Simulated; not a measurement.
**TiO$_{2}$: frozen normal mode**

The calculation used DFT LDA, scalar-relativistic, plane waves, PAW. The runs took a 420 eV cutoff, a Γ-centred 6×6×4 mesh and Gaussian smearing (0.05 eV). No spin polarisation. Energies are free energies at this smearing, counted from the undisturbed cell; pressure is positive in compression.

Reference structure (relaxed at this level; this form isn't the usual structure):

```
CELL_PARAMETERS angstrom
5.42535 0.00000 0.00000
-2.71267 4.69849 0.00000
0.00000 0.00000 5.88207
ATOMIC_POSITIONS crystal
Ti 0.45671 0.00000 0.33333
Ti 0.00000 0.45671 0.66667
Ti 0.54329 0.54329 0.00000
O 0.41479 0.28644 0.22588
O 0.71356 0.12835 0.55921
O 0.87165 0.58521 0.89254
O 0.28644 0.41479 0.77412
O 0.12835 0.71356 0.44079
O 0.58521 0.87165 0.10746
```

A zone-centre mode of this cell is frozen in: each atom moves by x times its row below, so x is the largest displacement.
```
atom ux uy uz
 Ti1   0.074   0.231  -0.197
 Ti2   0.124  -0.150   0.028
 Ti3  -0.231  -0.002   0.169
  O4  -0.110   0.573   0.718
  O5   0.714  -0.101  -0.614
  O6  -0.281  -0.477  -0.104
  O7  -0.137  -0.689   0.471
  O8   0.486   0.174   0.299
  O9  -0.573   0.282  -0.769
```

| x (Å) | ΔE (meV/cell) | force along the mode (eV/Å) | pressure (GPa) | gap on the mesh (eV) |
| --- | --- | --- | --- | --- |
| -0.2000 | 51.3 | 0.60 | -1.4 | 3.60 |
| -0.1500 | 26.8 | 0.39 | -0.8 | 3.62 |
| -0.1000 | 11.2 | 0.24 | -0.4 | 3.64 |
| -0.0500 | 2.7 | 0.11 | -0.1 | 3.66 |
| 0.0000 | 0.0 | 0.00 | 0.0 | 3.67 |
| 0.0500 | 2.7 | -0.11 | -0.1 | 3.66 |
| 0.1000 | 11.1 | -0.23 | -0.4 | 3.65 |
| 0.1500 | 26.5 | -0.39 | -0.8 | 3.64 |
| 0.1750 | 37.3 | -0.48 | -1.1 | 3.64 |
| 0.2000 | 50.5 | -0.59 | -1.4 | 3.63 |

Timing: 10 of the runs behind this (LDA single point; inputs of 9 atoms) needed 4.1 to 14 s of wall time each (median 10 s), on 2 threads of AMD EPYC 9R45 (Zen 5). Launch command: `dft run input.yaml --threads 2 --pin off --max-ram 5120MiB --backend cpu --events-out ev --progress --plain --runs-dir out`. The hosts were shared, and the program was a development build.
